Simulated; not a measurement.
## PaSb in the CsCl-type structure

Level of theory: DFT, PBE+U (U_eff = 3 eV on Pa 5f), scalar-relativistic, collinear spin; plane waves to 420 eV with PAW datasets, Γ-centred 10×10×10 mesh, 0.05 eV Gaussian smearing; PAW files: the program's generated set soft_2.

```cif
data_structure
_symmetry_space_group_name_H-M 'Pm-3m'
_symmetry_Int_Tables_number 221
_cell_length_a 3.8188
_cell_length_b 3.8188
_cell_length_c 3.8188
_cell_angle_alpha 90.000
_cell_angle_beta 90.000
_cell_angle_gamma 90.000
_cell_volume 55.69
loop_
_atom_site_label
_atom_site_type_symbol
_atom_site_symmetry_multiplicity
_atom_site_Wyckoff_symbol
_atom_site_fract_x
_atom_site_fract_y
_atom_site_fract_z
_atom_site_occupancy
Pa1 Pa 1 a 0.00000 0.00000 0.00000 1
Sb1 Sb 1 b 0.50000 0.50000 0.50000 1
```

This is a trial structure: such lanthanide and actinide compounds mostly take the rock-salt structure.

Magnetic state: ferromagnetic, site spin moments Pa 1.19 μB.

The cell above was scaled in volume, with the cubic shape held. Energies are counted from the cell above.

Cell and atoms are those of this level's equilibrium.

The electronic state has lower symmetry than the lattice and leaves a non-hydrostatic stress of up to 0.2 GPa in this cell.

| V (Å³/atom) | ΔE (meV/atom) | P (GPa) | largest moment (μB) |
| --- | --- | --- | --- |
| 26.31 | 24.3 | 5.3 | 1.15 |
| 26.73 | 12.5 | 3.7 | 1.16 |
| 27.29 | 3.0 | 1.8 | 1.18 |
| 27.85 | 0.0 | 0.0 | 1.19 |
| 28.40 | 2.8 | -1.6 | 1.20 |
| 28.96 | 10.9 | -3.0 | 1.22 |
| 29.80 | 31.6 | -4.9 | 1.24 |
| 30.63 | 61.1 | -6.4 | 1.28 |

**Question.** What do the points give for the equilibrium volume, the bulk modulus and its pressure derivative (third-order Birch–Murnaghan)?

**Answer.** V0 = 27.84 Å³/atom, B0 = 84 GPa, B0′ = 4.4.

B0·V0 = 83.5 GPa × 27.84 Å³ = 14.51 eV/atom sets the scale: near the minimum ΔE ≈ ½ B0 V0 x², with x = V/V0 − 1, and a pressure of 0.8 GPa squeezes the volume by about 1 %. At the ends of the curve: x = −5.5 % predicts 21.9 meV/atom and the run gives 24.3; x = +10.0 % predicts 72.6 meV/atom and the run gives 61.1. Compression costs more and expansion less than the parabola says, since the crystal stiffens as it shrinks; B0′ measures that.

The moment grows with the volume: wider spacing narrows the bands, and exchange then polarises them more fully.

Open d and f shells can converge to several self-consistent states; this is the one that the run reached. For elements this heavy, spin–orbit coupling would shift levels and gaps; it isn't included here. The order of the orbitals lowers the symmetry, along an axis that is one of several equivalent ones. Site moments are of spin, integrated over atomic spheres. A U this large suits insulating oxides and halides; in metallic or weakly ionic compounds it tends to overlocalise the f shell and to swell the cell, often by several per cent. Moments, order and f weight that it makes in a metal aren't predictions.

Run times: 8 of the runs behind this (inputs of 2 atoms) needed 14 to 26 s of wall time each (median 16 s), on 2 threads (processor not recorded). The program was a development build.
